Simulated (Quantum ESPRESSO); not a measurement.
Field gradients of Ca2MgPN from a PBE PAW density (pw.x of a modified build of Quantum ESPRESSO, JTH datasets) with the all-electron reconstruction of Petrilli and co-workers. The input of pw.x:

```
&CONTROL
  calculation = 'scf'
  prefix = 'x'
  pseudo_dir = './pseudo'
  outdir = './out'
  tprnfor = .true.
/
&SYSTEM
  ibrav = 0
  nat = 5
  ntyp = 4
  ecutwfc = 50
  ecutrho = 200
  occupations = 'fixed'
  nbnd = 24
/
&ELECTRONS
  conv_thr = 1e-11
/
ATOMIC_SPECIES
Mg 24.305 Mg.GGA_PBE-JTH.UPF
Ca 40.078 Ca.GGA_PBE-JTH.UPF
P 30.974 P.GGA_PBE-JTH.UPF
N 14.007 N.GGA_PBE-JTH.UPF
CELL_PARAMETERS angstrom
    4.766037286000     0.000000000000     0.000000000000
    0.000000000000     4.172616687000     0.000000000000
    0.000000000000     0.000000000000     4.766037286000
ATOMIC_POSITIONS crystal
Mg     0.500000000000     0.000000000000     0.500000000000
Ca     0.000000000000     0.500000000000     0.500000000000
Ca     0.500000000000     0.500000000000     0.000000000000
P      0.000000000000     0.000000000000     0.000000000000
N      0.500000000000     0.500000000000     0.500000000000
K_POINTS automatic
5 5 5 0 0 0
```
The cell was made here from a computed Materials Project entry: one of 3 Ca replaced by Mg, cell and atoms relaxed (PBE without dispersion, pw.x of Quantum ESPRESSO, symmetry kept). The parent is Ca3PN in Pm-3m; whether this form has been observed was not checked. The swapped cell is a model, not a known phase. Stability against distortions was not tested.

Vzz is the sum of three terms, each taken along its main axis: the smooth valence density, the ions (nucleus and frozen core) with the augmentation charges of all other spheres, and the all-electron minus smooth density in the atom's own sphere. The split hangs on the datasets.  Cores are frozen. Against all-electron runs on small test molecules, this scheme's |Vzz| missed by under 1 % on N. Mg, Ca, P had no test against all-electron runs.

| site | smooth valence density | ions and other spheres | own sphere | Vzz (a.u.) |
|---|---|---|---|---|
| Mg (atom 1) | -0.378 | 0.335 | ___ | ___ |
| Ca (atoms 2, 3) | -0.208 | 0.199 | ___ | ___ |
| P (atom 4) | -0.072 | 0.042 | ___ | ___ |
| N (atom 5) | 0.295 | -0.125 | ___ | ___ |

Q: What belongs in the gaps?

A: 
- Mg (atom 1), own sphere: -0.563
- Mg (atom 1), Vzz (a.u.): -0.606
- Ca (atoms 2, 3), own sphere: -0.887
- Ca (atoms 2, 3), Vzz (a.u.): -0.895
- P (atom 4), own sphere: -0.417
- P (atom 4), Vzz (a.u.): -0.448
- N (atom 5), own sphere: 0.212
- N (atom 5), Vzz (a.u.): 0.383
